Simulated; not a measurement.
ZnS (rock salt, Fm-3m) at seven volumes, PBE+D3(BJ) (plane waves, PAW), scaled uniformly. One row is withheld.

| V (Å³/atom) | P (GPa) |
|---|---|
| 14.509 | 11.14 |
| 14.987 | 6.80 |
| 15.465 | ? |
| 15.944 | 0.00 |
| 16.422 | -2.65 |
| 16.900 | -4.89 |
| 17.379 | -6.80 |

Q: Fit the shown pressures and predict the withheld one.

A: P = (3/2)B₀(x^(7/2) − x^(5/2))[1 + (3/4)(B′ − 4)(x − 1)] with x = (V₀/V)^(2/3). Least squares on the six rows gives V₀ = 15.944 Å³/atom, B₀ = 95.6 GPa, B′ = 4.47. At V = 15.465, x = 1.0205 and P = 3.12 GPa. The run itself gave 3.12 GPa.

This is a known high-pressure phase of the composition, computed here at zero pressure and temperature. The cell was relaxed with PBE+D3(BJ) under the symmetry of its start; whether a distortion lowers the energy is not shown.

Potentials: the later of the program's two PAW sets.
